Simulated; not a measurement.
Input:

Input:
```yaml
crystal:
  lattice:
    - [2.5180416104, 0.0, 0.0]
    - [-1.2590208052, 2.1806880024, 0.0]
    - [0.0, 0.0, 8.304707931]
  atoms:
    - { symbol: C, position: [0.0, 0.0, 0.5929707943] }
    - { symbol: C, position: [0.0, 0.0, 0.4070292057] }
    - { symbol: C, position: [0.0, 0.0, 0.0929707943] }
    - { symbol: C, position: [0.0, 0.0, 0.9070292057] }
    - { symbol: C, position: [0.3333333333, 0.6666666667, 0.3444737842] }
    - { symbol: C, position: [0.6666666667, 0.3333333333, 0.6555262158] }
    - { symbol: C, position: [0.6666666667, 0.3333333333, 0.8444737842] }
    - { symbol: C, position: [0.3333333333, 0.6666666667, 0.1555262158] }
kpoints:
  mp_grid: { grid: [13, 13, 4] }
basis: { xc_grid: 2 }
hamiltonian:
  xc: pbe
  pseudopotentials: { paw: { folder: ./paw }, kind: paw }
scf:
  occupations: { method: gaussian, width: 0.01 }
relax:
  f_tol: 0.01
  max_steps: 60
  cell: { stress_tol: 0.03 }
output: { eigenvalues: true }
```

Output (shortened):

```
Pseudopotential: C, paw, valence charge 4
Functional definition: PBE
Crystal: 8 atoms, lattice volume = 45.602 Å³
Basis set: ecut = 420 eV, 909 PW (Γ), exchange–correlation on 36×36×120 points (8 copies of the dense FFT grid, shifted against one another)
Bands: 24, of which v1, the nominal top of the filled ones, is band 16 counted from 1 (15 counted from 0)
Symmetry: 24 space group operations
Space group: P63/mmc (ITA 194), of the structure as read, at distance tolerance 3.6e-5 Å
k-points: 63 of 676
SCF iter   1: F=—  HF=-2008.573866 eV  |F-HF|=—  |Δ(HF+E_count)|=         —  Δρ=1.37e-1  dr2=6.10e0  ethr=3.10e-3  ⟨swp⟩=6.0  Hψ=6926  notcnv=0
preconditioner: auto → none
SCF iter   2: F=—  HF=-2006.630778 eV  |F-HF|=—  |Δ(HF+E_count)|=    1.94e0  Δρ=5.71e-2  dr2=9.64e-1  ethr=3.10e-3  ⟨swp⟩=2.7  Hψ=3550  notcnv=0  defer=150
SCF iter   3: F=—  HF=-2006.384154 eV  |F-HF|=—  |Δ(HF+E_count)|=   2.47e-1  Δρ=4.98e-3  dr2=3.98e-3  ethr=3.01e-3  ⟨swp⟩=3.0  Hψ=2705  notcnv=0  defer=150
SCF iter   4: F=—  HF=-2006.386270 eV  |F-HF|=—  |Δ(HF+E_count)|=   2.12e-3  Δρ=5.69e-4  dr2=2.92e-4  ethr=1.24e-5  ⟨swp⟩=2.6  Hψ=2573  notcnv=0  defer=150
SCF iter   5: F=—  HF=-2006.386195 eV  |F-HF|=—  |Δ(HF+E_count)|=   7.51e-5  Δρ=1.81e-4  dr2=6.65e-6  ethr=9.12e-7  ⟨swp⟩=2.0  Hψ=2069  notcnv=0  defer=150
SCF iter   6: F=—  HF=-2006.386205 eV  |F-HF|=—  |Δ(HF+E_count)|=   9.84e-6  Δρ=4.77e-5  dr2=2.87e-7  ethr=2.08e-8  ⟨swp⟩=2.1  Hψ=2480  notcnv=0  defer=150
SCF iter   7: F=-2006.386205 eV  HF=-2006.386205 eV  |F-HF|=7.88e-9  |Δ(HF+E_count)|=   6.34e-7  Δρ=7.06e-6  dr2=1.81e-8  ethr=3.13e-10  ⟨swp⟩=11.0  Hψ=7562  notcnv=0
SCF 1 converged in 7 iterations: F = -2006.386205 eV  dr2 = 1.81e-8
relax step   1: F+E_penalty+E_count = -2006.38620528 eV  Δ(F+E_penalty+E_count) = +0.000e0 eV  max|allowed force component| = 9.425e-4 eV/Å  Δτ_max = 0.0000 Å  P = +0.005 GPa  Ω = 45.602 Å³  (7 SCF iters, dr2 threshold 1.00e-7 eV, accepted)
Crystal: 8 atoms, lattice volume = 45.602 Å³
iter 1 solved again at ethr=6.71e-9 eV; its pass at ethr=3.10e-3 eV (dr2=2.15e-6 eV) is discarded
SCF iter   1: F=—  HF=-2006.386204 eV  |F-HF|=—  |Δ(HF+E_count)|=         —  Δρ=7.07e-6  dr2=1.81e-8  ethr=6.71e-9  ⟨swp⟩=4.0  Hψ=12075  notcnv=0
preconditioner: auto → none
SCF iter   2: F=—  HF=-2006.386205 eV  |F-HF|=—  |Δ(HF+E_count)|=   1.66e-6  Δρ=2.21e-6  dr2=1.35e-9  ethr=5.65e-11  ⟨swp⟩=2.1  Hψ=2526  notcnv=0
SCF iter   3: F=—  HF=-2006.386205 eV  |F-HF|=—  |Δ(HF+E_count)|=  9.54e-10  Δρ=8.06e-7  dr2=1.37e-10  ethr=4.23e-12  ⟨swp⟩=2.3  Hψ=2386  notcnv=0
iter 4 did not close the SCF: its close was put off for the readings that it lacked (scf_convergence_deferred on its scf_iter line)
SCF iter   4: F=-2006.386205 eV  HF=-2006.386205 eV  |F-HF|=4.37e-11  |Δ(HF+E_count)|=  2.60e-10  Δρ=3.13e-7  dr2=1.77e-11  ethr=1.00e-12  ⟨swp⟩=2.5  Hψ=2544  notcnv=0
iter 5 did not close the SCF: its close was put off for the readings that it lacked (scf_convergence_deferred on its scf_iter line)
SCF iter   5: F=-2006.386205 eV  HF=-2006.386205 eV  |F-HF|=2.27e-13  |Δ(HF+E_count)|=  4.82e-11  Δρ=1.39e-8  dr2=7.02e-14  ethr=1.00e-12  ⟨swp⟩=1.0  Hψ=1512  notcnv=0
iter 6 did not close the SCF: its close was put off for the readings that it lacked (scf_convergence_deferred on its scf_iter line)
SCF iter   6: F=-2006.386205 eV  HF=-2006.386205 eV  |F-HF|=6.82e-13  |Δ(HF+E_count)|=  2.27e-13  Δρ=4.96e-9  dr2=7.80e-15  ethr=1.00e-12  ⟨swp⟩=1.0  Hψ=1512  notcnv=0
iter 7 did not close the SCF: its close was put off for the readings that it lacked (scf_convergence_deferred on its scf_iter line)
SCF iter   7: F=-2006.386205 eV  HF=-2006.386205 eV  |F-HF|=0.00e0  |Δ(HF+E_count)|=  2.27e-13  Δρ=1.54e-9  dr2=6.23e-16  ethr=1.00e-12  ⟨swp⟩=1.0  Hψ=1512  notcnv=0
SCF iter   8: F=-2006.386205 eV  HF=-2006.386205 eV  |F-HF|=4.55e-13  |Δ(HF+E_count)|=    0.00e0  Δρ=8.48e-10  dr2=3.06e-16  ethr=1.00e-12  ⟨swp⟩=2.0  Hψ=3808  notcnv=0
SCF 2 converged in 8 iterations: F = -2006.386205 eV  dr2 = 3.06e-16
relax step   2: F+E_penalty+E_count = -2006.38620529 eV  Δ(F+E_penalty+E_count) = -6.426e-9 eV  max|allowed force component| = 9.607e-4 eV/Å  Δτ_max = 0.0000 Å  P = +0.004 GPa  Ω = 45.602 Å³  stress off target by 9.37e-3 GPa  SCF on the basis re-selected at …
basis re-selected at this cell: Δ(F+E_penalty+E_count) = -6.426e-9 eV, ΔP =  0.000 GPa vs the last step
the relaxation is at rest under the 24 symmetry operations that the run kept from its start: a minimum is not shown …
SCF converged after 8 iterations
Stability not checked: this state was not tested for a lower state beside it, because too few of the mixer's solves of this state at the end of the SCF gave a …
Free energy (F): -2006.386205 eV
Harris-Foulkes:  -2006.386205 eV  (|F-HF|=4.55e-13)
Internal energy: -2006.386205 eV  (E = F + TS)
E sigma→0 (E₀):  -2006.386205 eV
Fermi energy:    15.660287 eV
--- Per-component energies (eV) ---
  E_band       = 137.746690
  E_kinetic    = 717.693801
  E_local      = -444.961869  (includes V_loc(G=0)·N_el)
  E_nonlocal   = 183.253086
  E_hartree    = 107.022857
  E_xc         = -381.397495
  E_vxc        = -471.020198  (∫ρ·V_xc dr)
  E_paw        = -799.500077  (= ΣΔE_a)
  E_vpaw       = -61.264014  (= ΣTr[D̂ρ^β])
  E_aug_tail   = 0.000170  (compensation charges beyond the density's cutoff)
  E_ewald      = -1388.496679
  E_smearing   =  0.000000  (= −TS)
  E_closure    =  0.000000  (closes the sum)
  Σ components = -2006.386205   (vs F -2006.386205, Δ=0.00e0)
  [band-id]    e_kinetic+e_local+e_nonlocal+2·e_hartree+e_vxc+e_vpaw+e_augmentation_tail = 137.746690   (vs E_band 137.746690, Δ=-1.51e-7)
--- Forces (eV/Å), atoms counted from 1 ---
  atom   1  C      0.00000000     0.00000000    -0.00090745
  atom   2  C      0.00000000     0.00000000     0.00090745
  atom   3  C      0.00000000     0.00000000    -0.00090745
  atom   4  C      0.00000000     0.00000000     0.00090745
  atom   5  C      0.00000000     0.00000000    -0.00096068
  atom   6  C      0.00000000     0.00000000     0.00096068
  atom   7  C      0.00000000     0.00000000    -0.00096068
  atom   8  C      0.00000000     0.00000000     0.00096068
  max |Σ_I F_I| component: 8.33e-17 eV/Å
--- Stress (GPa, compression-positive) ---
        0.009374       0.000000       0.000000
        0.000000       0.009374       0.000000
        0.000000       0.000000      -0.005564
  P = ⅓ Tr σ = 0.0044 GPa (0.044 kbar)
--- Band table (eV; the first three rows and the last of 63) ---
  k-point 0: bands = ["-8.1777", "-6.5402", "-6.4366", "-2.5286", "-0.0823", "6.5612", "6.6551", "10.4586", "10.4586", "11.5541", "11.5541", "11.6608", "11.6608", "13.1662", "13.3842", "13.3842", "18.6841", "18.6841", "18.8486", "20.4950", "20.4950", …
  k-point 1: bands = ["-8.0711", "-7.2243", "-5.5571", "-3.2703", "0.8378", "4.5177", "8.7365", "10.5351", "10.5351", "11.1239", "11.1239", "12.1695", "12.1695", "12.4423", "13.1986", "13.1986", "18.9037", "18.9037", "19.2717", "20.0960", "20.0960", …
  k-point 2: bands = ["-7.7525", "-7.7525", "-4.4567", "-4.4567", "2.5541", "2.5541", "10.7609", "10.7609", "10.7609", "10.7609", "10.7708", "10.7708", "12.7379", "12.7379", "12.7379", "12.7379", "19.4486", "19.4486", "19.4486", "19.4486", "20.0610", …
  k-point 62: bands = ["-1.3896", "-1.3896", "-0.1815", "-0.1815", "1.6670", "1.6670", "2.3927", "2.3927", "4.2109", "4.2109", "5.1061", "5.1061", "7.6779", "7.6779", "8.5991", "8.5991", "18.6286", "18.6286", "22.8303", "22.8303", "24.1042", "24.1042", "25.2372", "25.2372"]
--- Relaxed structure (1 steps of the walk, 1 accepted, 1 SCFs on fresh bases) ---
  F+E_penalty+E_count = -2006.38620529 eV   max|allowed force component| = 9.607e-4 eV/Å   (the final SCF, on the basis selected at the relaxed cell)
  cell:  # Å, volume = 45.6017 Å³
    - [2.5180416104042274, 0.0, 0.0]
    - [-1.2590208052021137, 2.180688002396339, 0.0]
    - [0.0, 0.0, 8.304707931]
  atoms:
    - { symbol: C, position: [0.0, 0.0, 0.5929707943000001] }
    - { symbol: C, position: [0.0, 0.0, 0.40702920570000006] }
    - { symbol: C, position: [0.0, 0.0, 0.09297079430000002] }
    - { symbol: C, position: [0.0, 0.0, 0.9070292057000001] }
    - { symbol: C, position: [0.3333333333333333, 0.6666666666666667, 0.3444737842] }
    - { symbol: C, position: [0.6666666666666667, 0.33333333333333337, 0.6555262158000001] }
    - { symbol: C, position: [0.6666666666666667, 0.33333333333333337, 0.8444737842000001] }
    - { symbol: C, position: [0.3333333333333333, 0.6666666666666667, 0.15552621580000003] }
```

Cost: about 3 core-seconds (a rough figure) on shared cores.

Space group P6_3/mmc. The first step of the workflow began from a Materials Project structure, measured or hypothetical. Its sites differ from those of the usual phase in this space group: another stacking or structure type. The PBE relaxation kept the symmetry of its start; whether a distortion lowers the energy is not shown.

Potentials: the earlier of the program's two PAW sets.

The program is a plane-wave DFT code.
